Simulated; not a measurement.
MgTe:
```xyz
12
Lattice="4.5749 0.0000 0.0000 -2.2874 3.9620 0.0000 0.0000 0.0000 22.3593" Properties=species:S:1:pos:R:3 pbc="T T T"
Mg     0.0000     0.0000    22.3528
Mg     0.0000     0.0000    11.1732
Mg     2.2874     1.3207    18.6335
Mg     0.0000     2.6413     7.4538
Mg     2.2874     1.3207     3.7256
Mg     0.0000     2.6413    14.9052
Te     0.0000     0.0000    19.5531
Te     0.0000     0.0000     8.3735
Te     2.2874     1.3207    15.8329
Te     0.0000     2.6413     4.6532
Te     2.2874     1.3207     0.9254
Te     0.0000     2.6413    12.1050
```

Relaxed with HSE06. Special points in fractions of this cell's reciprocal vectors: Γ (0.000, 0.000, 0.000); M (0.500, 0.000, 0.000); K (0.333, 0.333, 0.000); A (0.000, 0.000, 0.500); L (0.500, 0.000, 0.500); H (0.333, 0.333, 0.500).

Q: List the band energies nearest the valence-band maximum at these points for DFT-HSE06 with PAW potentials.

A: In eV from the valence-band maximum; about four levels below and three above (degenerate sets whole), none deeper than 8.9 eV; points with the same levels are listed once.

```json
[
 {"k": "Γ", "below": "-0.14 -0.14 -0.01 -0.01 0.00", "above": "3.28 3.95 4.09"},
 {"k": "M", "below": "-0.72 -0.71 -0.61 -0.47", "above": "3.76 3.83 4.06"},
 {"k": "K", "below": "-1.11 -0.87 -0.80 -0.80", "above": "4.50 4.50 4.52"},
 {"k": "A", "below": "-0.05 -0.05 -0.05 -0.05", "above": "3.63 3.63 4.00 4.00"},
 {"k": "L", "below": "-0.69 -0.69 -0.54 -0.54", "above": "3.74 3.74 4.18 4.18"},
 {"k": "H", "below": "-0.98 -0.98 -0.84 -0.84", "above": "4.64 4.64 4.80 4.80"}
]
```

Space group P6_3mc. The cell is a constructed one: a structure type filled with these elements; the Crystallography Open Database files this formula in space group No. 186, but the cells were not matched. Its standing as an ambient phase is unchecked. The cell was relaxed with HSE06 under the symmetry of its start; its stability against distortions is not shown here. The hybrid was solved on a coarse mesh, the path and, where they were found, the r²SCAN edge points; its band edges are the extreme levels among these. Scalar-relativistic: spin–orbit coupling is off unless named, which matters more the heavier the elements.

Potentials: the later of the program's two PAW sets.
